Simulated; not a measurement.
In plane-wave PAW PBE, HfGeSe in the tetragonal phase (P4/nmm; Se on 2c, Ge on 2a, Hf on 2c) relaxes to a = 3.728 Å, c = 8.247 Å. Its formation energy from the elements is -0.93 eV/atom, with no fitted shifts.

Electronic character: metallic (no gap).

The workflow started from an entry of the Crystallography Open Database (COD). Whether it is the stable phase at ambient conditions was not checked. The cell was relaxed with PBE under the symmetry of its start; its stability against distortions is not shown here. The run is not spin-polarised. The references are the lowest solids computed at this level, not always the standard phases. Scalar-relativistic: spin–orbit coupling is off unless named, which matters more the heavier the elements.

Potentials: the later of the program's two PAW sets.
